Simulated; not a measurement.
Input file for the program:

Input:
```yaml
crystal:
  lattice:
    - [2.1202915472, 1.2241508955, 8.9935600407]
    - [-2.1202915472, 1.2241508955, 8.9935600407]
    - [0.0, -2.448301791, 8.9935600407]
  atoms:
    - { symbol: Sr, position: [0.0, 0.0, 0.0] }
    - { symbol: Sn, position: [0.2095001347, 0.2095001347, 0.2095001347] }
    - { symbol: Sn, position: [0.7904998653, 0.7904998653, 0.7904998653] }
    - { symbol: As, position: [0.5932485627, 0.5932485627, 0.5932485627] }
    - { symbol: As, position: [0.4067514373, 0.4067514373, 0.4067514373] }
kpoints:
  mp_grid: { grid: [11, 11, 11] }
hamiltonian:
  xc: r2scan
  pseudopotentials: { kind: paw }
scf:
  occupations: { method: gaussian, width: 0.05 }
relax:
  f_tol: 0.01
  max_steps: 60
  cell: { stress_tol: 0.008 }
output: { eigenvalues: true }
```

Output (shortened):

```
basis.fft_grid_basis auto: the FFT boxes are laid along the combinations [[1, 0, -1], [0, 1, -1], [0, 0, 1]] of the cell's own vectors, 4.241, 4.241 and 9.321 …
Pseudopotential: Sr, paw, valence charge 10
Pseudopotential: Sn, paw, valence charge 14
Pseudopotential: As, paw, valence charge 15
Functional definition: r2SCAN
Crystal: 5 atoms, lattice volume = 140.060 Å³
Basis set: ecut = 500 eV, 3549 PW (Γ), FFT grids on a1−a3, a2−a3, a3, exchange–correlation on 128×128×288 points (64 copies of the dense FFT grid, shifted against one another)
Bands: 41, of which v1, the nominal top of the filled ones, is band 34 counted from 1 (33 counted from 0)
Symmetry: 12 space group operations
Space group: R-3m (ITA 166), of the structure as read, at distance tolerance 5.2e-5 Å
k-points: 146 of 1331
SCF iter   1: F=—  HF=-25364.668813 eV  |F-HF|=—  |Δ(HF+E_count)|=         —  Δρ=4.84e-3  dr2=4.79e-2  dr2_τ=1.07e-2  ethr=1.77e-3  ⟨swp⟩=9.9  Hψ=29402  notcnv=0
preconditioner: auto → Resta (q_TF=auto, 2.419 Å⁻¹)
SCF iter   2: F=—  HF=-25364.728882 eV  |F-HF|=—  |Δ(HF+E_count)|=   6.01e-2  Δρ=2.58e-3  dr2=1.14e-2  dr2_τ=3.68e-4  ethr=7.05e-5  ⟨swp⟩=2.4  Hψ=12707  notcnv=0  defer=373
SCF iter   3: F=—  HF=-25364.728329 eV  |F-HF|=—  |Δ(HF+E_count)|=   5.53e-4  Δρ=1.15e-3  dr2=2.32e-3  dr2_τ=4.92e-5  ethr=1.67e-5  ⟨swp⟩=2.8  Hψ=9655  notcnv=0  defer=373
SCF iter   4: F=—  HF=-25364.728393 eV  |F-HF|=—  |Δ(HF+E_count)|=   6.39e-5  Δρ=2.52e-4  dr2=8.59e-5  dr2_τ=2.98e-6  ethr=3.41e-6  ⟨swp⟩=2.0  Hψ=7137  notcnv=0  defer=373
SCF iter   5: F=—  HF=-25364.728516 eV  |F-HF|=—  |Δ(HF+E_count)|=   1.23e-4  Δρ=8.36e-5  dr2=1.74e-5  dr2_τ=4.49e-7  ethr=1.26e-7  ⟨swp⟩=2.0  Hψ=10466  notcnv=0  defer=373
SCF iter   6: F=—  HF=-25364.728517 eV  |F-HF|=—  |Δ(HF+E_count)|=   1.19e-6  Δρ=2.93e-5  dr2=3.50e-6  dr2_τ=4.05e-8  ethr=2.55e-8  ⟨swp⟩=2.0  Hψ=10432  notcnv=0  defer=373
SCF iter   7: F=—  HF=-25364.728518 eV  |F-HF|=—  |Δ(HF+E_count)|=   4.67e-7  Δρ=8.28e-6  dr2=1.01e-7  dr2_τ=2.34e-9  ethr=1.47e-10  ⟨swp⟩=10.3  Hψ=31223  notcnv=0
SCF iter   8: F=-25364.728518 eV  HF=-25364.728518 eV  |F-HF|=3.86e-10  |Δ(HF+E_count)|=   7.26e-8  Δρ=2.37e-6  dr2=1.08e-8  dr2_τ=4.13e-10  ethr=1.47e-10  ⟨swp⟩=5.4  Hψ=20704  notcnv=0
SCF 1 converged in 8 iterations: F = -25364.728518 eV  dr2 = 1.08e-8
relax step   1: F+E_penalty+E_count = -25364.72851766 eV  Δ(F+E_penalty+E_count) = +0.000e0 eV  max|allowed force component| = 2.089e-2 eV/Å  Δτ_max = 0.0000 Å  P = +0.028 GPa  Ω = 140.060 Å³  (8 SCF iters, dr2 threshold 1.00e-7 eV, accepted)
Crystal: 5 atoms, lattice volume = 140.159 Å³
Basis set: ecut = 500 eV, 3561 PW (Γ), FFT grids on a1−a3, a2−a3, a3, exchange–correlation on 128×128×288 points (64 copies of the dense FFT grid, shifted against one another)
iter 1 solved again at ethr=1.98e-7 eV; its pass at ethr=3.10e-3 eV (dr2=1.35e-4 eV) is discarded
SCF iter   1: F=—  HF=-25364.728280 eV  |F-HF|=—  |Δ(HF+E_count)|=         —  Δρ=2.79e-4  dr2=1.26e-4  dr2_τ=2.78e-4  ethr=1.98e-7  ⟨swp⟩=2.6  Hψ=28456  notcnv=0
preconditioner: auto → Resta (q_TF=auto, 2.418 Å⁻¹)
SCF iter   2: F=—  HF=-25364.728463 eV  |F-HF|=—  |Δ(HF+E_count)|=   1.82e-4  Δρ=1.70e-4  dr2=3.12e-5  dr2_τ=4.88e-7  ethr=1.85e-7  ⟨swp⟩=2.0  Hψ=7447  notcnv=0
SCF iter   3: F=—  HF=-25364.728459 eV  |F-HF|=—  |Δ(HF+E_count)|=   3.67e-6  Δρ=3.22e-5  dr2=1.15e-6  dr2_τ=1.67e-7  ethr=4.58e-8  ⟨swp⟩=3.0  Hψ=10641  notcnv=0
SCF iter   4: F=—  HF=-25364.728530 eV  |F-HF|=—  |Δ(HF+E_count)|=   7.12e-5  Δρ=9.27e-6  dr2=1.12e-7  dr2_τ=3.03e-9  ethr=1.69e-9  ⟨swp⟩=2.0  Hψ=10805  notcnv=0
SCF iter   5: F=-25364.728530 eV  HF=-25364.728530 eV  |F-HF|=2.57e-9  |Δ(HF+E_count)|=   6.54e-8  Δρ=4.07e-6  dr2=2.23e-8  dr2_τ=4.62e-10  ethr=4.01e-11  ⟨swp⟩=7.5  Hψ=27419  notcnv=0
SCF 2 converged in 5 iterations: F = -25364.728530 eV  dr2 = 2.23e-8
relax step   2: F+E_penalty+E_count = -25364.72853024 eV  Δ(F+E_penalty+E_count) = -1.258e-5 eV  max|allowed force component| = 2.038e-2 eV/Å  Δτ_max = 0.0070 Å  P = -0.006 GPa  Ω = 140.159 Å³  energy of the carried Pulay correction = -6.826e-6 eV  (5 SCF …
Crystal: 5 atoms, lattice volume = 140.109 Å³
iter 1 solved again at ethr=3.74e-8 eV; its pass at ethr=3.10e-3 eV (dr2=2.54e-5 eV) is discarded
SCF iter   1: F=—  HF=-25364.728582 eV  |F-HF|=—  |Δ(HF+E_count)|=         —  Δρ=1.05e-4  dr2=2.47e-5  dr2_τ=2.99e-5  ethr=3.74e-8  ⟨swp⟩=3.1  Hψ=30718  notcnv=0
preconditioner: auto → Resta (q_TF=auto, 2.419 Å⁻¹)
SCF iter   2: F=—  HF=-25364.728595 eV  |F-HF|=—  |Δ(HF+E_count)|=   1.27e-5  Δρ=6.06e-5  dr2=4.15e-6  dr2_τ=7.24e-8  ethr=3.63e-8  ⟨swp⟩=2.0  Hψ=7447  notcnv=0
SCF iter   3: F=—  HF=-25364.728594 eV  |F-HF|=—  |Δ(HF+E_count)|=   2.97e-7  Δρ=1.14e-5  dr2=1.66e-7  dr2_τ=3.23e-9  ethr=6.10e-9  ⟨swp⟩=2.3  Hψ=8259  notcnv=0
SCF iter   4: F=-25364.728594 eV  HF=-25364.728594 eV  |F-HF|=1.41e-9  |Δ(HF+E_count)|=   5.04e-8  Δρ=3.06e-6  dr2=1.35e-8  dr2_τ=3.08e-10  ethr=3.82e-11  ⟨swp⟩=8.0  Hψ=26977  notcnv=0
SCF 3 converged in 4 iterations: F = -25364.728594 eV  dr2 = 1.35e-8
relax step   3: F+E_penalty+E_count = -25364.72859446 eV  Δ(F+E_penalty+E_count) = -6.422e-5 eV  max|allowed force component| = 2.835e-3 eV/Å  Δτ_max = 0.0027 Å  P = +0.003 GPa  Ω = 140.109 Å³  energy of the carried Pulay correction = -3.420e-6 eV  (4 SCF …
Crystal: 5 atoms, lattice volume = 140.109 Å³
iter 1 solved again at ethr=2.45e-6 eV; its pass at ethr=3.10e-3 eV (dr2=1.67e-3 eV) is discarded
SCF iter   1: F=—  HF=-25364.728526 eV  |F-HF|=—  |Δ(HF+E_count)|=         —  Δρ=6.13e-6  dr2=4.00e-8  dr2_τ=1.33e-9  ethr=2.45e-6  ⟨swp⟩=3.1  Hψ=42485  notcnv=0
preconditioner: auto → Kerker (q_TF=auto, 2.419 Å⁻¹)
SCF iter   2: F=—  HF=-25364.728598 eV  |F-HF|=—  |Δ(HF+E_count)|=   7.23e-5  Δρ=3.65e-6  dr2=1.59e-8  dr2_τ=1.19e-9  ethr=5.88e-11  ⟨swp⟩=4.3  Hψ=17677  notcnv=0
SCF iter   3: F=—  HF=-25364.728598 eV  |F-HF|=—  |Δ(HF+E_count)|=   2.80e-9  Δρ=2.45e-6  dr2=8.31e-9  dr2_τ=1.60e-10  ethr=2.34e-11  ⟨swp⟩=2.0  Hψ=9321  notcnv=0
SCF iter   4: F=—  HF=-25364.728598 eV  |F-HF|=—  |Δ(HF+E_count)|=   1.53e-9  Δρ=1.10e-6  dr2=2.17e-9  dr2_τ=6.12e-11  ethr=1.22e-11  ⟨swp⟩=2.0  Hψ=9349  notcnv=0
SCF iter   5: F=—  HF=-25364.728598 eV  |F-HF|=—  |Δ(HF+E_count)|=  4.80e-10  Δρ=4.23e-7  dr2=4.08e-10  dr2_τ=3.93e-12  ethr=3.19e-12  ⟨swp⟩=2.0  Hψ=9345  notcnv=0
SCF iter   6: F=—  HF=-25364.728598 eV  |F-HF|=—  |Δ(HF+E_count)|=  1.20e-10  Δρ=2.86e-7  dr2=1.45e-10  dr2_τ=2.79e-12  ethr=1.00e-12  ⟨swp⟩=2.0  Hψ=10805  notcnv=0
SCF iter   7: F=—  HF=-25364.728598 eV  |F-HF|=—  |Δ(HF+E_count)|=  1.82e-11  Δρ=1.10e-7  dr2=1.92e-11  dr2_τ=2.77e-13  ethr=1.00e-12  ⟨swp⟩=1.0  Hψ=5986  notcnv=0
SCF iter   8: F=—  HF=-25364.728598 eV  |F-HF|=—  |Δ(HF+E_count)|=  1.82e-11  Δρ=3.73e-8  dr2=2.90e-12  dr2_τ=6.62e-14  ethr=1.00e-12  ⟨swp⟩=1.0  Hψ=5986  notcnv=0
SCF iter   9: F=-25364.728598 eV  HF=-25364.728598 eV  |F-HF|=1.09e-11  |Δ(HF+E_count)|=    0.00e0  Δρ=2.49e-8  dr2=8.07e-13  dr2_τ=2.94e-14  ethr=1.00e-12  ⟨swp⟩=6.0  Hψ=23504  notcnv=0
SCF 4 converged in 9 iterations: F = -25364.728598 eV  dr2 = 8.07e-13
relax step   4: F+E_penalty+E_count = -25364.72859794 eV  Δ(F+E_penalty+E_count) = -3.477e-6 eV  max|allowed force component| = 2.836e-3 eV/Å  Δτ_max = 0.0000 Å  P = +0.003 GPa  Ω = 140.109 Å³  stress off target by 5.85e-3 GPa  SCF on the basis re-selected at …
basis re-selected at this cell: Δ(F+E_penalty+E_count) = -3.477e-6 eV, ΔP = +0.000 GPa vs the last step
the relaxation is at rest under the 12 symmetry operations that the run kept from its start: a minimum is not shown …
SCF converged after 9 iterations
Free energy (F): -25364.728598 eV
Harris-Foulkes:  -25364.728598 eV  (|F-HF|=1.09e-11)
Internal energy: -25364.728542 eV  (E = F + TS)
E sigma→0 (E₀):  -25364.728570 eV
Entropy (-TS):   -0.000056 eV (-0.011 meV/atom)
Fermi energy:    9.759374 eV
--- Per-component energies (eV) ---
  E_band       = -824.601115
  E_kinetic    = 824.347890
  E_local      = -6420.617759  (includes V_loc(G=0)·N_el)
  E_nonlocal   = -1205.274827
  E_hartree    = 3413.840059
  E_xc         = -1062.822016
  E_vxc        = -556.595803  (∫ρ·V_xc dr)
  E_paw        = -14727.200540  (= ΣΔE_a)
  E_vpaw       = -325.387492  (= ΣTr[D̂ρ^β])
  E_aug_tail   = -0.000014  (compensation charges beyond the density's cutoff)
  E_vtau       = 31.246757  (kinetic-family band-sum trace: ∫τ·v_τ [+ j·A + Jᵃ·Aᵃ] dr)
  E_ewald      = -6185.411123
  E_core_change = -1.590212  (= ΣΔE_core)
  E_smearing   = -0.000056  (= −TS)
  E_closure    =  0.000000  (closes the sum)
  Σ components = -25364.728598   (vs F -25364.728598, Δ=0.00e0)
  [band-id]    e_kinetic+e_local+e_nonlocal+2·e_hartree+e_vxc+e_vpaw+e_augmentation_tail+e_vtau = -824.601130   (vs E_band -824.601115, Δ=-1.49e-5)
--- Forces (eV/Å), atoms counted from 1 ---
  atom   1  Sr     0.00000000     0.00000000     0.00000000
  atom   2  Sn     0.00000000     0.00000000     0.00283623
  atom   3  Sn     0.00000000     0.00000000    -0.00283623
  atom   4  As     0.00000000     0.00000000    -0.00034346
  atom   5  As     0.00000000     0.00000000     0.00034346
  max |Σ_I F_I| component: 1.08e-19 eV/Å
--- Stress (GPa, compression-positive) ---
        0.005854       0.000000       0.000000
        0.000000       0.005854       0.000000
        0.000000       0.000000      -0.003651
  P = ⅓ Tr σ = 0.0027 GPa (0.027 kbar)
--- Band table (eV; the first three rows and the last of 146) ---
  k-point 0: bands = ["-27.6726", "-26.7395", "-26.7395", "-26.7395", "-26.7395", "-26.7088", "-26.7088", "-26.7088", "-26.7088", "-26.6935", "-26.6935", "-13.1266", "-13.1266", "-13.0874", "-13.0874", "-13.0631", "-13.0395", "-13.0395", "-13.0181", …
  k-point 1: bands = ["-27.6718", "-26.7395", "-26.7395", "-26.7394", "-26.7394", "-26.7088", "-26.7088", "-26.7087", "-26.7087", "-26.6935", "-26.6934", "-13.1262", "-13.1258", "-13.0877", "-13.0853", "-13.0612", "-13.0406", "-13.0405", "-13.0206", …
  k-point 2: bands = ["-27.6696", "-26.7395", "-26.7393", "-26.7392", "-26.7392", "-26.7089", "-26.7088", "-26.7087", "-26.7085", "-26.6934", "-26.6933", "-13.1251", "-13.1238", "-13.0886", "-13.0797", "-13.0558", "-13.0447", "-13.0427", "-13.0261", …
  k-point 145: bands = ["-27.6718", "-26.7395", "-26.7395", "-26.7394", "-26.7394", "-26.7088", "-26.7088", "-26.7087", "-26.7087", "-26.6935", "-26.6934", "-13.1262", "-13.1258", "-13.0877", "-13.0853", "-13.0612", "-13.0406", "-13.0405", "-13.0207", …
--- Relaxed structure (3 steps of the walk, 3 accepted, 1 SCFs on fresh bases) ---
  F+E_penalty+E_count = -25364.72859794 eV   max|allowed force component| = 2.836e-3 eV/Å   (the final SCF, on the basis selected at the relaxed cell)
  cell:  # Å, volume = 140.1092 Å³
    - [2.1207525243652094, 1.224417040826831, 8.992826175418786]
    - [-2.1207525243652094, 1.224417040826831, 8.992826175418786]
    - [0.0, -2.4488340816536636, 8.992826175418786]
  atoms:
    - { symbol: Sr, position: [0.0, 0.0, 0.0] }
    - { symbol: Sn, position: [0.20941520102441027, 0.20941520102441027, 0.20941520102441027] }
    - { symbol: Sn, position: [0.7905847989755896, 0.7905847989755896, 0.7905847989755896] }
    - { symbol: As, position: [0.5930881826306713, 0.5930881826306713, 0.5930881826306713] }
    - { symbol: As, position: [0.40691181736932885, 0.40691181736932885, 0.4069118173693288] }
```

Cost: around 6 core-minutes (rough) on shared cores.

The workflow started from a Materials Project entry (that database holds measured and hypothetical structures alike); the Crystallography Open Database files this formula in space group No. 166, but the cells were not matched. Whether it is the stable phase at ambient conditions was not checked. Symmetry was held in the r²SCAN relaxation; its stability against distortions is not shown here. Spin–orbit coupling is left out wherever it is not named.

Potentials: the later of the program's two PAW sets.

The program is a plane-wave DFT code.
